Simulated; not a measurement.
Each is relaxed and computed with PBEsol in a plane-wave PAW code. Which is the only metal?
A. SrTiO3, I4/mcm (Sr on 4b, Ti on 4c, O on 8h, O on 4a)
B. CaTiO3, R3c (Ca on 6a, Ti on 6a, O on 18b)
C. NaF, P6_3/mmc (Na on 2d, F on 2c)
D. TiC, P6_3/mmc (Ti on 2c, C on 2d)

D, TiC, P6_3/mmc (Ti on 2c, C on 2d). TiC: metal; CaTiO3: gap 2.85 eV (indirect); NaF: gap 5.57 eV (direct); SrTiO3: gap 1.97 eV. Typed or built starts, not in the databases checked: TiC, P6_3/mmc (Ti on 2c, C on 2d); CaTiO3, R3c (Ca on 6a, Ti on 6a, O on 18b); NaF, P6_3/mmc (Na on 2d, F on 2c). Not the usual ambient phase: CaTiO3, R3c (Ca on 6a, Ti on 6a, O on 18b); TiC, P6_3/mmc (Ti on 2c, C on 2d); NaF, P6_3/mmc (Na on 2d, F on 2c); SrTiO3, I4/mcm (Sr on 4b, Ti on 4c, O on 8h, O on 4a). Began spin-polarised and lost the moments: CaTiO3, R3c (Ca on 6a, Ti on 6a, O on 18b). Unstable at this level: SrTiO3, I4/mcm (Sr on 4b, Ti on 4c, O on 8h, O on 4a). All cells were relaxed under the symmetry of their starts (and spin orders); stability against distortions was not tested throughout. Rows with no word on spin ran without spin polarisation. Spin–orbit coupling is left out wherever it is not named.

Potentials: the later of the program's two PAW sets.
